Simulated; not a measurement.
# Settings compared: K$_{2}$Br$_{6}$F

The input file (plane waves):

```yaml
crystal:
  lattice:
    - [0.0, 5.20208, 5.20208]
    - [5.20208, 0.0, 5.20208]
    - [5.20208, 5.20208, 0.0]
  atoms:
    - { symbol: K, position: [0.25, 0.25, 0.25] }
    - { symbol: K, position: [0.75, 0.75, 0.75] }
    - { symbol: F, position: [0.0, 0.0, 0.0] }
    - { symbol: Br, position: [0.76, 0.24, 0.24] }
    - { symbol: Br, position: [0.24, 0.76, 0.24] }
    - { symbol: Br, position: [0.24, 0.76, 0.76] }
    - { symbol: Br, position: [0.76, 0.24, 0.76] }
    - { symbol: Br, position: [0.24, 0.24, 0.76] }
    - { symbol: Br, position: [0.76, 0.76, 0.24] }
  symmetry: { tolerance: 0.0003 }
kpoints:
  mp_grid: { grid: [3, 3, 3], shift: [0, 0, 0] }
magnetization:
  spin_polarized: false
scf:
  occupations: { method: fermi_dirac }
hamiltonian:
  pseudopotentials: { kind: paw }
  xc: pbe
basis:
  ecutwfc: 420
output:
  forces: true
  stress: true
  eigenvalues: true
```

Launch command:

```bash
dft run input.yaml --threads 1 --pin off --max-ram 2560MiB --backend cpu --events-out ev --progress --plain --runs-dir out
```

Origin of the cell: a known structure type with other elements, at an estimated volume, so it need not be a known compound.

The smearing width isn't typed, so it takes its default of 0.1 eV.

Output of this run (shortened):

```
Pseudopotentials: kind: paw
Pseudopotential: K, paw, valence charge 9, recommended cutoff 420 eV (normal), K.paw
Pseudopotential: F, paw, valence charge 7, recommended cutoff 420 eV (normal), F.paw
Pseudopotential: Br, paw, valence charge 7, recommended cutoff 420 eV (normal), Br.paw
Functional definition: PBE
  exchange = pbe_x(kappa = kappa, mu = beta*pi^2/3)
  correlation = pbe_c(beta = beta)
Crystal: 9 atoms, lattice volume = 281.554 Å³
Basis set: ecut = 420 eV, 5577 PW (Γ), exchange–correlation on 100×100×100 points (8 copies of the dense FFT grid, shifted against one another)
Bands: 43, of which v1, the nominal top of the filled ones, is band 34 counted from 1 (33 counted from 0)
Symmetry: 48 space group operations
Space group: Fm-3m (ITA 225), of the structure as read, at distance tolerance 2.0e-3 Å
[… 7 lines left out …]
Initial density: superposition of atomic densities (neutral atoms: chi_scale 0, normalization atom), corrected by the library's trained network
Functional: x = pbe(κ = 0.804, μ = 0.219515), c = pbe(β = 0.066725)
SCF iter   1: F=—  HF=-20584.666797 eV  Δρ=3.20e-3  dr2=2.36e-2  defer=5
SCF iter   2: F=—  HF=-20584.666508 eV  Δρ=2.44e-3  dr2=2.22e-2  defer=8
SCF iter   3: F=—  HF=-20584.664954 eV  Δρ=1.48e-3  dr2=7.38e-3  defer=8
SCF iter   4: F=—  HF=-20584.664264 eV  Δρ=2.26e-4  dr2=2.53e-4  defer=8
SCF iter   5: F=—  HF=-20584.664222 eV  Δρ=7.89e-5  dr2=2.05e-5  defer=8
SCF iter   6: F=—  HF=-20584.664168 eV  Δρ=2.29e-5  dr2=1.78e-6  defer=8
SCF iter   7: F=—  HF=-20584.664169 eV  Δρ=5.03e-6  dr2=1.17e-7  defer=8
SCF iter   8: F=-20584.664169 eV  HF=-20584.664169 eV  Δρ=1.09e-6  dr2=3.25e-9
SCF 1 converged in 8 iterations: F = -20584.664169 eV  dr2 = 3.25e-9
SCF converged after 8 iterations
Free energy (F): -20584.664169 eV
Harris-Foulkes:  -20584.664169 eV  (|F-HF|=5.78e-10)
Internal energy: -20584.284889 eV  (E = F + TS)
E sigma→0 (E₀):  -20584.474529 eV
Entropy (-TS):   -0.379280 eV (-42.142 meV/atom)
Fermi energy:    1.857895 eV
--- Per-component energies (eV) ---
  E_band       = -406.459367
  E_kinetic    = 1501.404619
  E_local      = -3378.475084  (includes V_loc(G=0)·N_el)
  E_nonlocal   = 518.531808
  E_hartree    = 1092.263569
  E_xc         = -1926.357820
  E_vxc        = -1039.606182  (∫ρ·V_xc dr)
  E_paw        = -15243.665981  (= ΣΔE_a)
  E_vpaw       = -192.844183  (= ΣTr[D̂ρ^β])
  E_aug_tail   = 0.001997  (compensation charges beyond the density's cutoff)
  E_ewald      = -3147.987997
  E_smearing   = -0.379280  (= −TS)
  Σ components = -20584.664169   (vs F -20584.664169, Δ=0.00e0)
--- Forces (eV/Å), atoms counted from 1 ---
  atom   1  K     -0.000000     0.000000    -0.000000
  atom   2  K     -0.000000     0.000000     0.000000
  atom   3  F     -0.000000     0.000000    -0.000000
  atom   4  Br     0.548247    -0.000000    -0.000000
  atom   5  Br     0.000000     0.548247    -0.000000
  atom   6  Br    -0.548247     0.000000    -0.000000
  atom   7  Br    -0.000000    -0.548247     0.000000
  atom   8  Br    -0.000000     0.000000     0.548247
  atom   9  Br     0.000000    -0.000000    -0.548247
  max |Σ_I F_I| component: 6.66e-16 eV/Å
--- Stress (GPa, compression-positive) ---
       -0.071587       0.000000       0.000000
        0.000000      -0.071587       0.000000
        0.000000       0.000000      -0.071587
  P = ⅓ Tr σ = -0.0716 GPa (-0.716 kbar)
```

The same input was run again with these changes:

1. `scf.n_extra_bands` default → 16
2. `scf.mixing.algorithm` default → anderson; `scf.mixing.beta` default → 0.9; `scf.occupations.method` fermi_dirac → gaussian; `scf.occupations.width` default → 0.01; `hamiltonian.xc` pbe → pbesol
3. `scf.mixing.preconditioner` default → none
4. `crystal.atoms[0].symbol` K → Kx; `scf.max_iter` default → 50

```csv
run,end,SCF iterations,P (GPa),max force component (eV/Å),moment (μB),ΔE(σ→0) (meV/atom)
base,converged,8,-0.07,0.548,–,0
1,converged,8,-0.07,0.548,–,0.00
2,converged,14,-1.82,0.321,–,–
3,converged,8,-0.07,0.548,–,0.00
4,input refused,0,–,–,–,–
```

Energies are compared only where functional, datasets, charge and starting cell are the same.

Caveats of the base run: no moments, though an odd count or open d shells may carry them; the k mesh is coarse if the cell is a metal.

The base run took 3.3 s on 1 thread of Arm Neoverse V2, with other jobs on the host, peak memory 0.45 GiB, from the program's own first density.
